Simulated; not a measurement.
A starting guess for Rb:

```
CELL_PARAMETERS angstrom
     -2.79500     2.79500     2.79500
      2.79500    -2.79500     2.79500
      2.79500     2.79500    -2.79500
ATOMIC_POSITIONS crystal
  Rb 0.00000 0.00000 0.00000
```

Task: What pressure does plane-wave PAW PBE+D3(BJ) find here?

Result: -0.05 GPa.

Task: Cell and atoms are relaxed under the start's symmetry. What changes?

Result: The volume shrinks by 1.7 % and the energy changes by 0 meV/atom; space group Im-3m. Structure at the end of this first relaxation, on a coarse k-mesh:
```
CELL_PARAMETERS angstrom
     -2.77913     2.77913     2.77913
      2.77913    -2.77913     2.77913
      2.77913     2.77913    -2.77913
ATOMIC_POSITIONS crystal
  Rb 0.00000 0.00000 0.00000
```

Symmetry was held in the PBE+D3(BJ) relaxation. The pairwise dispersion correction was not fitted to metals.

Potentials: the earlier of the program's two PAW sets.
